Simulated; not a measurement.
GaNi3N:
```
GaNi3N
1.0
    3.74580     0.00000     0.00000
    0.00000     3.74580     0.00000
    0.00000     0.00000     3.74580
Ga N Ni
1 1 3
Direct
  0.00000   0.00000   0.00000
  0.50000   0.50000   0.50000
  0.00000   0.50000   0.50000
  0.50000   0.50000   0.00000
  0.50000   0.00000   0.50000
```

Relaxed with r²SCAN. Special points in fractions of this cell's reciprocal vectors: Γ (0.000, 0.000, 0.000); X (0.000, 0.500, 0.000); M (0.500, 0.500, 0.000); R (0.500, 0.500, 0.500).

**Question.** List the band energies nearest the Fermi level at these points for the unnamed program at the r²SCAN level (PAW).

**Answer.** In eV from the Fermi level; about four levels below and three above (degenerate sets whole), none deeper than 8.9 eV; points with the same levels are listed once.

```
k                          below                above
-  -----------------------------  -------------------
Γ        -1.04 -1.04 -1.04 -0.77  1.10 2.11 2.11 2.11
X        -1.34 -1.04 -0.84 -0.84  1.42 1.49 3.80 3.80
M        -1.05 -0.55 -0.55 -0.10       3.62 3.63 3.63
R  -1.36 -1.36 -0.99 -0.99 -0.99       0.79 0.79 0.79
```

Space group Pm-3m (anti-perovskite). A made-up cell: these elements were put on the sites of a structure type; neither database checked (COD, Materials Project) lists it. Its standing as an ambient phase is unchecked. The cell was relaxed with r²SCAN under the symmetry of its start; whether a distortion lowers the energy is not shown. The workflow began spin-polarised and lost its moments. Spin–orbit coupling is left out wherever it is not named.

Potentials: the earlier of the program's two PAW sets. The files were generated under PBE; for other functionals the program regenerates the frozen cores, and for LDA and PBEsol the local potential too.
